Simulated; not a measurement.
La₂SeO₂ (space group P-3m1)

```
La2SeO2
1.0
    4.09304     0.00000     0.00000
   -2.04652     3.54468     0.00000
    0.00000     0.00000     7.17145
La Se O
2 1 2
Cartesian
  2.04652   1.18156   5.10268
  0.00000   2.36312   2.06877
  0.00000   0.00000   0.00000
  2.04652   1.18156   2.69902
  0.00000   2.36312   4.47243
```

Grid over V/V₀ and (c/a)/(c/a)₀, subscript 0 meaning the relaxed cell; the conventional c axis lies along z; no internal relaxation.

The numbers are results of r2SCAN (plane waves to 500 eV, PAW, scalar-relativistic), not measurements. k mesh 9×9×5 (Γ-centred), Fermi-Dirac smearing 0.05 eV. Energies are smeared free energies. As the atoms are clamped, bonds stretch with the cell, which overstates energies and stresses. La2SeO2 is run without spin polarisation. La2SeO2 was relaxed with its symmetry unable to fall.

Changes of ΔE (kJ/mol of atoms) from the point V/V₀ = 1.000, (c/a)/(c/a)₀ = 1.000 when one coordinate moves alone (two changes are said to add if the coupling is within 5 % of the smaller one, nearly so within 20 %):

```csv
point,change
"V/V₀ = 1.000, (c/a)/(c/a)₀ = 0.920",2.740
"V/V₀ = 1.000, (c/a)/(c/a)₀ = 0.960",0.669
"V/V₀ = 0.920, (c/a)/(c/a)₀ = 1.000",4.901
"V/V₀ = 0.960, (c/a)/(c/a)₀ = 1.000",1.137
"V/V₀ = 1.040, (c/a)/(c/a)₀ = 1.000",0.992
"V/V₀ = 1.080, (c/a)/(c/a)₀ = 1.000",3.709
"V/V₀ = 1.000, (c/a)/(c/a)₀ = 1.040",0.641
"V/V₀ = 1.000, (c/a)/(c/a)₀ = 1.080",2.508
```

Q: Do the two effects add at V/V₀ = 0.920, (c/a)/(c/a)₀ = 0.920? Give the computed change.

A: The sum of the single changes is 4.901 + (2.740) = 7.641; the calculation gives 8.769, so the coupling contributes 1.128 (over 20 % of the smaller single change, not additive).

Q: What is the change at V/V₀ = 0.960, (c/a)/(c/a)₀ = 0.960, where both move, and how far is it from the sum?

A: The sum of the single changes is 1.137 + (0.669) = 1.806; the calculation gives 1.987, so the coupling contributes 0.181 (over 20 % of the smaller single change, not additive).

Q: What is the change at V/V₀ = 1.080, (c/a)/(c/a)₀ = 0.960, where both move, and how far is it from the sum?

A: The sum of the single changes is 3.709 + (0.669) = 4.378; the calculation gives 4.074, so the coupling contributes -0.304 (over 20 % of the smaller single change, not additive).

(A scan under strain: stresses follow from slopes of the energy per volume, elastic moduli from its curvatures.)
